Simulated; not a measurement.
# Ba3Sr3Sb2N2: a ladder of calculations

Cell of run 1: a Materials Project structure (computed, not necessarily an observed phase), atoms as given.

```cif
data_structure
_symmetry_space_group_name_H-M 'P 1'
_symmetry_Int_Tables_number 1
_cell_length_a 7.5468
_cell_length_b 7.5468
_cell_length_c 12.7165
_cell_angle_alpha 90.000
_cell_angle_beta 90.000
_cell_angle_gamma 120.000
_cell_volume 627.22
loop_
_atom_site_label
_atom_site_type_symbol
_atom_site_fract_x
_atom_site_fract_y
_atom_site_fract_z
_atom_site_occupancy
Ba1 Ba 0.17268 0.34537 0.25000 1
Ba2 Ba 0.82732 0.65463 0.75000 1
Ba3 Ba 0.65463 0.82732 0.25000 1
Ba4 Ba 0.34537 0.17268 0.75000 1
Ba5 Ba 0.17268 0.82732 0.25000 1
Ba6 Ba 0.82732 0.17268 0.75000 1
Sr7 Sr 0.50000 0.00000 0.00000 1
Sr8 Sr 0.00000 0.50000 0.00000 1
Sr9 Sr 0.50000 0.00000 0.50000 1
Sr10 Sr 0.50000 0.50000 0.00000 1
Sr11 Sr 0.00000 0.50000 0.50000 1
Sr12 Sr 0.50000 0.50000 0.50000 1
Sb13 Sb 0.00000 0.00000 0.00000 1
Sb14 Sb 0.00000 0.00000 0.50000 1
Sb15 Sb 0.33333 0.66667 0.75000 1
Sb16 Sb 0.66667 0.33333 0.25000 1
N17 N 0.33333 0.66667 0.11273 1
N18 N 0.66667 0.33333 0.88727 1
N19 N 0.66667 0.33333 0.61273 1
N20 N 0.33333 0.66667 0.38727 1
```

Atom numbers follow the list; atoms alike are taken as one site, whose name carries the number of the first.

All runs are DFT with the program (plane waves and PAW, scalar-relativistic unless spin–orbit coupling is named, Γ-centred meshes, Fermi–Dirac smearing where given) in this cell.

Run 1: PBE, atoms as given; 420 eV, 5×5×3 k-points, smearing 0.02 eV.
Run 2: r2SCAN, atoms as given; 500 eV, 5×5×3 k-points, smearing 0.02 eV.
Run 3: PBE, atoms as given; 300 eV, 5×5×3 k-points, smearing 0.02 eV; this cutoff lies below the one recommended for these PAW files.

```csv
run,Ba V_zz (η),Sr V_zz (η),Sb13 V_zz (η),Sb15 V_zz (η)
1,8.35 (0.88),-19.47 (0.09),-6.55 (0.00),8.15 (0.00)
2,8.30 (0.91),-20.0 (0.09),-6.10 (0.00),8.07 (0.00)
3,?,?,?,?
```

V_zz in 10²¹ V/m²; 4 of the 5 sets of like atoms are followed.

(1) Estimate the row of run 3.

Results:

(1) Ba: 8.33 (0.88); Sr: -19.35 (0.09); Sb13: -6.56 (0.00); Sb15: 8.15 (0.00). It lies nearest to run 1, from whose tensors on these sites it differs by 0.13 at most (largest principal value of the difference, on Sr). Taken one at a time, the functional (r2SCAN with its higher cutoff) moves the tensors on these sites by up to 0.58 (largest principal value of the change, on Sr), the cutoff by 0.13 (Sr).

Without spin–orbit coupling (the program notes it for Ba, Sb and Sr) the gradients can shift by some per cent, and by up to a factor of two, as the program warns. With these PAW files V_zz is typically within 2 to 3 % of all-electron values, but misses above 10 % occur on Sb.

Timing: 3 timed runs behind this (inputs of 20 atoms) took 54 s to 3.2 min of wall time each, on one thread of Arm Neoverse V1. Launch command: `dft run input.yaml --threads 1 --pin off --max-ram 2560MiB --backend cpu --events-out ev --progress --plain --runs-dir out`. The hosts were shared with other jobs. The program was a development build.
